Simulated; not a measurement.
BAs (zinc blende, F-43m) under volume change, plane-wave PAW LDA, scaled uniformly.

```csv
V (Å³/atom),E − E(relaxed) (meV/atom),P (GPa),gap on the k-mesh (eV)
12.052,?,?,?
12.449,24.2,10.30,1.05
12.846,5.7,4.75,1.08
13.244,0.0,-0.01,1.11
13.641,5.2,-4.10,1.13
14.038,19.9,-7.61,1.16
14.435,?,?,?
```

Q: Fill in the missing entries.

A: 
- 14.435, E − E(relaxed) (meV/atom): 42.6
- 14.435, P (GPa): -10.63
- 14.435, gap on the k-mesh (eV): 1.18
- 12.052, E − E(relaxed) (meV/atom): 57.6
- 12.052, P (GPa): 16.77
- 12.052, gap on the k-mesh (eV): 1.02

Q: What does a third-order Birch–Murnaghan fit give for V₀, B₀ and B′?

A: V₀ = 13.24 Å³/atom, B₀ = 147 GPa, B′ = 4.1.

Q: How does the gap respond to pressure near equilibrium?

A: dE_g/d ln V ≈ 0.9 eV, so dE_g/dP = −(dE_g/d ln V)/B₀ ≈ -6.0 meV/GPa (for the gap sampled on this mesh).

Symmetry was held in the LDA relaxation. Scalar-relativistic: spin–orbit coupling is off unless named, which matters more the heavier the elements.

Potentials: the earlier of the program's two PAW sets. The files were generated under PBE; for other functionals the program regenerates the frozen cores, and for LDA and PBEsol the local potential too.
